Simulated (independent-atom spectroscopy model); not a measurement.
# Ion backscattering of SrSiPd

Material: SrSiPd, density 5.295 g/cm³ (from a DFT-relaxed cell). Calculated for a thin film: kinematic factor at the mean atomic weight, Rutherford cross section in the laboratory frame with L'Ecuyer screening, area = atoms × cross section. Energy loss, isotope splitting and nuclear resonances are left out, resolution is ideal, and atoms about as light as the ion give no peak.

Conditions: 1 MeV ⁴He ions, scattering angle 170°.

```
energy (keV)  assignment  relative intensity  kinematic factor  cross section (b/sr)
         566          Si                 9.0            0.5657                 0.987
         834          Sr                68.4            0.8340                  7.47
         861          Pd               100.0            0.8612                  10.9
```
